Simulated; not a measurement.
A run. Input:

Input:
```yaml
crystal:
  lattice:
    - [2.5600021505, 0.0, 0.0]
    - [-1.2800010752, 2.2170268961, 0.0]
    - [0.0, 0.0, 6.37344]
  atoms:
    - { symbol: B, position: [0.0, 0.0, 0.0] }
    - { symbol: C, position: [0.3333333333, 0.6666666667, 0.115081] }
    - { symbol: C, position: [0.3333333333, 0.6666666667, 0.357493] }
    - { symbol: C, position: [0.6666666667, 0.3333333333, 0.428097] }
    - { symbol: C, position: [0.6666666667, 0.3333333333, 0.670509] }
    - { symbol: C, position: [0.0, 0.0, 0.741113] }
kpoints:
  mp_grid: { grid: [11, 11, 4] }
basis: { xc_grid: 2 }
hamiltonian:
  xc: pbesol
  pseudopotentials: { kind: paw }
scf:
  occupations: { method: gaussian, width: 0.05 }
relax:
  f_tol: 0.02
  max_steps: 150
  cell: {}
output: { eigenvalues: true }
```

Output (shortened):

```
Pseudopotential: B, paw, valence charge 3
Pseudopotential: C, paw, valence charge 4
Functional definition: PBEsol
Crystal: 6 atoms, lattice volume = 36.173 Å³
Basis set: ecut = 420 eV, 723 PW (Γ), exchange–correlation on 36×36×90 points (8 copies of the dense FFT grid, shifted against one another)
Bands: 18, of which v1, the nominal top of the filled ones, is band 12 counted from 1 (11 counted from 0)
Symmetry: 6 space group operations
Space group: P3m1 (ITA 156), of the structure as read, at distance tolerance 3.3e-5 Å
k-points: 58 of 484 (time reversal used)
SCF 1 converged in 7 iterations: F = -1384.916598 eV  dr2 = 5.72e-8
relax step   1: F+E_penalty+E_count = -1384.91659797 eV  Δ(F+E_penalty+E_count) = +0.000e0 eV  max|allowed force component| = 2.715e0 eV/Å  Δτ_max = 0.0000 Å  P = -6.755 GPa  Ω = 36.173 Å³  (7 SCF iters, dr2 threshold 1.00e-7 eV, accepted)
Crystal: 6 atoms, lattice volume = 35.745 Å³
Basis set: ecut = 420 eV, 711 PW (Γ), exchange–correlation on 36×36×90 points (8 copies of the dense FFT grid, shifted against one another)
SCF 2 converged in 6 iterations: F = -1385.088758 eV  dr2 = 9.94e-9
relax step   2: F+E_penalty+E_count = -1385.08875802 eV  Δ(F+E_penalty+E_count) = -1.722e-1 eV  max|allowed force component| = 5.475e-1 eV/Å  Δτ_max = 0.0603 Å  P = -3.092 GPa  Ω = 35.745 Å³  energy of the carried Pulay correction = +2.332e-3 eV  (6 SCF …
Crystal: 6 atoms, lattice volume = 35.544 Å³
Basis set: ecut = 420 eV, 699 PW (Γ), exchange–correlation on 36×36×90 points (8 copies of the dense FFT grid, shifted against one another)
SCF 3 converged in 6 iterations: F = -1385.111114 eV  dr2 = 1.39e-8
relax step   3: F+E_penalty+E_count = -1385.11111403 eV  Δ(F+E_penalty+E_count) = -2.236e-2 eV  max|allowed force component| = 2.881e-1 eV/Å  Δτ_max = 0.0067 Å  P = -0.681 GPa  Ω = 35.544 Å³  energy of the carried Pulay correction = +3.440e-3 eV  (6 SCF …
Crystal: 6 atoms, lattice volume = 35.480 Å³
SCF 4 converged in 6 iterations: F = -1385.113934 eV  dr2 = 6.83e-10
relax step   4: F+E_penalty+E_count = -1385.11393381 eV  Δ(F+E_penalty+E_count) = -2.820e-3 eV  max|allowed force component| = 9.330e-2 eV/Å  Δτ_max = 0.0053 Å  P = +0.262 GPa  Ω = 35.480 Å³  energy of the carried Pulay correction = +3.794e-3 eV  (6 SCF …
Crystal: 6 atoms, lattice volume = 35.507 Å³
SCF 5 converged in 6 iterations: F = -1385.113920 eV  dr2 = 6.08e-11
relax step   5: F+E_penalty+E_count = -1385.11392003 eV  Δ(F+E_penalty+E_count) = +1.379e-5 eV  max|allowed force component| = 6.764e-2 eV/Å  Δτ_max = 0.0034 Å  P = -0.106 GPa  Ω = 35.507 Å³  energy of the carried Pulay correction = +3.643e-3 eV  (6 SCF …
Crystal: 6 atoms, lattice volume = 35.501 Å³
SCF 6 converged in 6 iterations: F = -1385.114075 eV  dr2 = 1.29e-11
relax step   6: F+E_penalty+E_count = -1385.11407514 eV  Δ(F+E_penalty+E_count) = -1.551e-4 eV  max|allowed force component| = 8.829e-3 eV/Å  Δτ_max = 0.0013 Å  P = -0.018 GPa  Ω = 35.501 Å³  energy of the carried Pulay correction = +3.679e-3 eV  (6 SCF …
Crystal: 6 atoms, lattice volume = 35.501 Å³
SCF 7 converged in 6 iterations: F = -1385.110711 eV  dr2 = 1.68e-13
relax step   7: F+E_penalty+E_count = -1385.11071140 eV  Δ(F+E_penalty+E_count) = +3.364e-3 eV  max|allowed force component| = 9.230e-3 eV/Å  Δτ_max = 0.0000 Å  P = -0.164 GPa  Ω = 35.501 Å³  stress off target by 2.01e-1 GPa  SCF on the basis re-selected at …
Crystal: 6 atoms, lattice volume = 35.485 Å³
SCF 8 converged in 6 iterations: F = -1385.110810 eV  dr2 = 1.28e-12
relax step   8: F+E_penalty+E_count = -1385.11081025 eV  Δ(F+E_penalty+E_count) = -9.885e-5 eV  max|allowed force component| = 1.690e-3 eV/Å  Δτ_max = 0.0002 Å  P = +0.015 GPa  Ω = 35.485 Å³  energy of the carried Pulay correction = +8.849e-5 eV  (6 SCF …
Crystal: 6 atoms, lattice volume = 35.485 Å³
SCF 9 converged in 7 iterations: F = -1385.110755 eV  dr2 = 6.01e-16
relax step   9: F+E_penalty+E_count = -1385.11075488 eV  Δ(F+E_penalty+E_count) = +5.537e-5 eV  max|allowed force component| = 1.697e-3 eV/Å  Δτ_max = 0.0000 Å  P = +0.013 GPa  Ω = 35.485 Å³  stress off target by 1.87e-2 GPa  SCF on the basis re-selected at …
SCF converged after 7 iterations
Stability not checked: this state was not tested for a lower state beside it, because too few of the mixer's solves of this state at the end of the SCF gave a …
Free energy (F): -1385.110755 eV
Harris-Foulkes:  -1385.110755 eV  (|F-HF|=0.00e0)
Internal energy: -1385.109239 eV  (E = F + TS)
E sigma→0 (E₀):  -1385.109997 eV
Entropy (-TS):   -0.001516 eV (-0.253 meV/atom)
Fermi energy:    11.413008 eV
--- Per-component energies (eV) ---
  E_band       = 88.708800
  E_kinetic    = 507.061719
  E_local      = -361.077419  (includes V_loc(G=0)·N_el)
  E_nonlocal   = 146.141327
  E_hartree    = 85.904209
  E_xc         = -273.697421
  E_vxc        = -339.035417  (∫ρ·V_xc dr)
  E_paw        = -551.848226  (= ΣΔE_a)
  E_vpaw       = -36.189871  (= ΣTr[D̂ρ^β])
  E_aug_tail   = 0.000042  (compensation charges beyond the density's cutoff)
  E_ewald      = -937.713684
  E_core_change = 0.120213  (= ΣΔE_core)
  E_smearing   = -0.001516  (= −TS)
  E_closure    = 0.000000  (closes the sum)
  Σ components = -1385.110755   (vs F -1385.110755, Δ=0.00e0)
--- Forces (eV/Å), atoms counted from 1 ---
  atom   1  B      0.00000000     0.00000000    -0.00132043
  atom   2  C      0.00000000     0.00000000     0.00013117
  atom   3  C      0.00000000     0.00000000    -0.00059057
  atom   4  C      0.00000000     0.00000000     0.00061507
  atom   5  C      0.00000000     0.00000000     0.00169744
  atom   6  C      0.00000000     0.00000000    -0.00053266
  max |Σ_I F_I| component: 1.69e-8 eV/Å
--- Stress (GPa, compression-positive) ---
        0.018693       0.000000       0.000000
        0.000000       0.018693       0.000000
        0.000000       0.000000       0.000123
  P = ⅓ Tr σ = 0.0125 GPa (0.125 kbar)
--- Band table (eV; the first three rows and the last of 58) ---
  k-point 0: bands = ["-8.5358", "-5.8724", "-3.9912", "3.0945", "3.9481", "9.8501", "9.8501", "11.1448", "11.1448", "12.3498", "14.1044", "14.1044", "18.3622", "18.3622", "18.5050", "20.4534", "20.4534", "20.7832"]
  k-point 1: bands = ["-8.4598", "-6.3100", "-3.2039", "1.1749", "6.1070", "9.8175", "9.8175", "11.2475", "11.2475", "11.2757", "13.9202", "13.9202", "18.7215", "18.7215", "19.1206", "20.2699", "20.2699", "20.6528"]
  k-point 2: bands = ["-8.3688", "-6.6441", "-2.2278", "-0.1842", "8.1400", "9.5303", "9.7879", "9.7879", "11.3554", "11.3554", "13.7389", "13.7389", "19.2299", "19.2299", "19.8549", "19.9284", "19.9284", "20.3366"]
  k-point 57: bands = ["-2.0550", "-1.4013", "0.0247", "0.8496", "1.9207", "2.8169", "4.7187", "5.6960", "6.0434", "6.6033", "7.2214", "8.3300", "20.1454", "20.3986", "20.9177", "22.4270", "22.9252", "23.6766"]
--- Relaxed structure (7 steps of the walk, 7 accepted, 2 SCFs on fresh bases) ---
  F+E_penalty+E_count = -1385.11075488 eV   max|allowed force component| = 1.697e-3 eV/Å   (the final SCF, on the basis selected at the relaxed cell)
  cell:  # Å, volume = 35.4846 Å³
    - [2.535724715828214, -2.859369127113054e-11, 1.8609248033064503e-18]
    - [-1.267862357889344, 2.196002020925607, -1.6368636270043954e-18]
    - [4.6330010214818035e-18, -2.0307402827464358e-18, 6.372429150946126]
  atoms:
    - { symbol: B, position: [-4.1596184269722317e-19, 1.5225260142622273e-19, 0.002862218619358862] }
    - { symbol: C, position: [0.33333333333333326, 0.6666666666666666, 0.11202041760121567] }
    - { symbol: C, position: [0.33333333333333326, 0.6666666666666666, 0.3462373596587223] }
    - { symbol: C, position: [0.6666666666666667, 0.33333333333333337, 0.42926505804734044] }
    - { symbol: C, position: [0.6666666666666667, 0.33333333333333337, 0.671321673034005] }
    - { symbol: C, position: [-1.3767362434068136e-18, 5.039204393779645e-19, 0.7505862730393579] }
```

Cost: roughly 40 core-seconds on shared cores.

The start of the workflow was typed in or built on a structure type; the Crystallography Open Database copy checked does not list it. Its standing as an ambient phase is unchecked. Symmetry was held in the PBEsol relaxation; whether a distortion lowers the energy is not shown. Its formation energy is positive at this level, so the cell may be metastable or incomplete.

Potentials: the later of the program's two PAW sets.

The program is a plane-wave DFT code.
